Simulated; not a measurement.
# Property card for MgSnN2

MgSnN$_{2}$:
```
CELL_PARAMETERS angstrom
      5.91213     0.00000     0.00000
      0.00000     6.88469     0.00000
      0.00000     0.00000     5.47697
ATOMIC_POSITIONS crystal
  Mg 0.58322 0.87548 0.99290
  Mg 0.41678 0.12452 0.49290
  Mg 0.91678 0.37548 0.49290
  Mg 0.08322 0.62452 0.99290
  Sn 0.58321 0.37426 0.99573
  Sn 0.41679 0.62574 0.49573
  Sn 0.91679 0.87426 0.49573
  Sn 0.08321 0.12574 0.99573
  N  0.57863 0.37779 0.37515
  N  0.42137 0.62221 0.87515
  N  0.92137 0.87779 0.87515
  N  0.07863 0.12221 0.37515
  N  0.58510 0.87257 0.37722
  N  0.41490 0.12743 0.87722
  N  0.91490 0.37257 0.87722
  N  0.08510 0.62743 0.37722
```

Space group Pna2_1 (No. 33); conventional cell a = 5.9121 Å, b = 6.8847 Å, c = 5.4770 Å, α = β = γ = 90.00°.

Method: plane-wave PAW PBEsol. Geometry: relaxed at this level of theory. Other levels are named where they apply.

Cell and energy:

| Item | Result |
|---|---|
| Volume per atom | 13.93 Å³ |
| Density | 5.10 g/cm³ |
| Formation energy from the elements (no fitted shifts) | -427 meV/atom |

Electronic structure:

| Quantity | Result |
|---|---|
| Band gap | 1.12 eV (direct) |
| Valence-band maximum | at Γ |
| Conduction-band minimum | at Γ |
| Electron effective mass | 0.14, 0.15, 0.15 mₑ (principal values) |
| Hole effective mass | 0.13, 4.7, 8.2 mₑ (principal values) |
| HSE06 gap on the PBEsol cell | 2.27 eV |
| Gap with spin–orbit coupling | 1.12 eV |

Mechanics:

| Item | Result |
|---|---|
| Bulk modulus (Birch–Murnaghan fit) | 127 GPa |
| Pressure derivative B′ | 4.2 |
| Elastic constants (relaxed ions, GPa) | C11 = 220, C22 = 207, C33 = 207, C12 = 97.5, C13 = 78.3, C23 = 80.0, C44 = 60.2, C55 = 55.4, C66 = 63.3 |
| Mechanical stability | stable (all eigenvalues of C positive) |
| Hill bulk and shear moduli | 127 and 60.8 GPa |
| Young's modulus | 157 GPa |
| Poisson's ratio | 0.29 |
| Debye temperature from the elastic constants | 477 K |
| Piezoelectric stress constants (proper, relaxed ions, C/m²) | e15 = -0.40, e24 = -0.36, e31 = -0.54, e32 = -0.60, e33 = 1.34 |

Symmetry was held in the PBEsol relaxation. Signs of piezoelectric constants follow the polarity of the cell as given. The references are the lowest solids computed at this level, not always the standard phases (solids in place of the gases). Spin–orbit coupling is left out wherever it is not named.

Potentials: the later of the program's two PAW sets.
